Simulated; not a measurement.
**Vacancy hop by nudged elastic band: YSn3**

The input file (plane waves):

```yaml
crystal:
  lattice:
    - [4.665295, 0.0, 0.0]
    - [0.0, 4.665295, 0.0]
    - [0.0, 0.0, 9.33059]
  atoms:
    - { symbol: Sn, position: [-0.00084073, 0.4967543, 0.25073459] }
    - { symbol: Sn, position: [0.49725343, 0.00877219, 0.24987579] }
    - { symbol: Sn, position: [0.50075838, 0.50339102, 0.00160235] }
    - { symbol: "Y", position: [0.00199625, 0.00059079, -0.00497567] }
    - { symbol: Sn, position: [0.00030592, 0.49709593, 0.75053772] }
    - { symbol: Sn, position: [0.50247368, -0.00643379, 0.75206774] }
    - { symbol: "Y", position: [0.00088842, -0.00013433, 0.49593152] }
kpoints:
  mp_grid: { grid: [3, 3, 2] }
magnetization:
  spin_polarized: false
scf:
  occupations: { method: cold, width: 0.15 }
hamiltonian:
  pseudopotentials: { kind: paw }
  xc: pbe
basis:
  ecutwfc: 420
neb:
  images: 3
  relax_end_points: true
  climbing: true
  f_tol: 0.1
  max_iterations: 40
  order_check: false
  final_atoms:
    - { symbol: Sn, position: [-0.00084073, 0.4967543, 0.25073459] }
    - { symbol: Sn, position: [0.49725343, 0.00877219, 0.24987579] }
    - { symbol: Sn, position: [0.50075838, 0.50339102, 0.00160235] }
    - { symbol: "Y", position: [0.00199625, 0.00059079, -0.00497567] }
    - { symbol: Sn, position: [-0.49543103, 0.49745115, 0.49846916] }
    - { symbol: Sn, position: [0.50247368, -0.00643379, 0.75206774] }
    - { symbol: "Y", position: [0.00088842, -0.00013433, 0.49593152] }
```

Launch command:

```bash
dft run input.yaml --threads 4 --pin off --max-ram 8192MiB --backend cpu --events-out ev --progress --plain --runs-dir out
```

Origin of the cell: a database entry, scaled a little.

The cell is 1×1×2 cells of YSn3 with one Sn taken out; atom 5 (Sn) hops into the empty site, 3.30 Å away before the end points are relaxed. All atoms were shaken by about 0.02 Å first.

Output (shortened):

```
SCF iter   1: F=—  HF=-37821.496798 eV  Δρ=2.45e-3  dr2=2.32e-2
SCF iter   2: F=—  HF=-37821.494451 eV  S|Δr|=    0.00e0  Δρ=9.54e-4  dr2=2.80e-3
SCF iter   3: F=—  HF=-37821.494269 eV  S|Δr|=    0.00e0  Δρ=4.44e-4  dr2=7.17e-4
SCF iter   4: F=—  HF=-37821.494100 eV  S|Δr|=    0.00e0  Δρ=1.55e-4  dr2=1.13e-4
SCF iter   5: F=—  HF=-37821.494080 eV  S|Δr|=    0.00e0  Δρ=4.65e-5  dr2=8.04e-6
SCF iter   6: F=—  HF=-37821.494198 eV  S|Δr|=    0.00e0  Δρ=1.53e-5  dr2=1.16e-6
SCF iter   7: F=-37821.494198 eV  HF=-37821.494198 eV  S|Δr|=    0.00e0  Δρ=4.32e-6  dr2=7.43e-8
NEB iter   1: max|band force component| = 1.147e0 eV/Å  barrier→ = 1.0348 eV  barrier← = 1.0540 eV  Δτ_max = 0.2000 Å  (43 SCF iters)
NEB iter   2: max|band force component| = 3.207e-1 eV/Å  barrier→ = 0.7394 eV  barrier← = 0.7586 eV  CI = image 2  Δτ_max = 0.0694 Å  (25 SCF iters)
NEB iter   3: max|band force component| = 1.216e-1 eV/Å  barrier→ = 0.7072 eV  barrier← = 0.7264 eV  CI = image 2  Δτ_max = 0.0378 Å  (20 SCF iters)
NEB iter   4: max|band force component| = 2.919e-2 eV/Å  barrier→ = 0.7017 eV  barrier← = 0.7209 eV  CI = image 2  Δτ_max = 0.0000 Å  (18 SCF iters)
--- NEB band (5 images, 4 band iterations, 106 SCF iterations, 37 more in tests of the images' electronic states and relaxations of end points) ---
  forward barrier  = 0.701715 eV
  backward barrier = 0.720916 eV
  lagrangian_above_aufbau_ev (what the smearing adds, to first order; not taken off the barriers): saddle image -0.007691 eV, end points -0.007878 and -0.018393 eV
  climbing image's point = of an order that was not read
  energies are F+E_penalty+E_count in eV, relative to image 0
  image     s (Å)  Δ vs image 0  max|band force component| (eV/Å)
      0    0.0000      0.000000                                 —
      1    0.7685      0.324394                          2.296e-2
  *   2    1.5370      0.701715                          2.653e-2
      3    2.2728      0.349063                          2.919e-2
      4    3.0085     -0.019201                                 —
```

The converged band:

```csv
image,path over all atoms (Å),ΔF (eV),Sn x,y,z (Å)
0,0.00,0.000,0.00,2.33,6.88
1,0.77,0.324,-0.68,2.33,6.49
2,1.54,0.702,-1.24,2.33,5.91
3,2.27,0.349,-1.78,2.33,5.35
4,3.01,-0.019,-2.33,2.33,4.85
```

Relaxed start, forces in eV/Å:

```xyz
7
Lattice="4.665 0.000 0.000 0.000 4.665 0.000 0.000 0.000 9.331" Properties=species:S:1:pos:R:3:forces:R:3 pbc="T T T" image=0
Sn    0.001    2.333    2.438    0.001    0.000   -0.011
Sn    2.335    0.004    2.437    0.001   -0.003   -0.009
Sn    2.336    2.332   -0.002    0.000   -0.001   -0.005
Y     0.003   -0.001   -0.006   -0.001    0.002   -0.003
Sn    0.001    2.332    6.880    0.001    0.000    0.012
Sn    2.335   -0.003    6.881   -0.001    0.002    0.011
Y     0.001    0.000    4.659    0.000    0.000    0.005
```

Highest image (2), forces in eV/Å:

```xyz
7
Lattice="4.665 0.000 0.000 0.000 4.665 0.000 0.000 0.000 9.331" Properties=species:S:1:pos:R:3:forces:R:3 pbc="T T T" image=2
Sn    0.070    2.333    2.317    0.028    0.000    0.024
Sn    2.426    0.001    2.358   -0.001   -0.001   -0.025
Sn    2.322    2.333   -0.031   -0.019    0.000   -0.012
Y    -0.056    0.000    0.021    0.004    0.000   -0.012
Sn   -1.239    2.333    5.909   -0.019    0.000    0.012
Sn    2.107    0.000    7.020    0.008    0.000    0.014
Y     0.225    0.000    4.517   -0.001    0.000   -0.001
```

Relaxed end, forces in eV/Å:

```xyz
7
Lattice="4.665 0.000 0.000 0.000 4.665 0.000 0.000 0.000 9.331" Properties=species:S:1:pos:R:3:forces:R:3 pbc="T T T" image=4
Sn    0.002    2.333    2.324    0.004   -0.001    0.001
Sn    2.337    0.003    2.323    0.000   -0.002    0.003
Sn    2.338    2.333   -0.193   -0.001   -0.001   -0.003
Y     0.005   -0.001   -0.011   -0.001    0.004    0.000
Sn   -2.328    2.333    4.846   -0.001   -0.001   -0.002
Sn    2.339    0.001    6.989   -0.001   -0.002    0.001
Y     0.005   -0.001    4.657    0.000    0.004    0.000
```

Barrier of this path: 0.70 eV forwards, 0.72 eV backwards, after 4 band iterations.

Caveats: the k mesh is coarse if the cell is a metal; a small cell with a neutral vacancy and no spin, whose shape can make like sites unlike; the cell is held at a rescaled volume, and strain moves barriers; the hop was drawn among near neighbours and need not be the easiest path; few images and a loose tolerance, and neither the top nor the ends were tested for their order.

Time: 52 s on 4 threads of Intel(R) Xeon(R) Platinum 8259CL CPU @ 2.50GHz (Skylake/Cascade Lake), with other jobs on the host, peak memory 0.95 GiB, from the program's own first density.
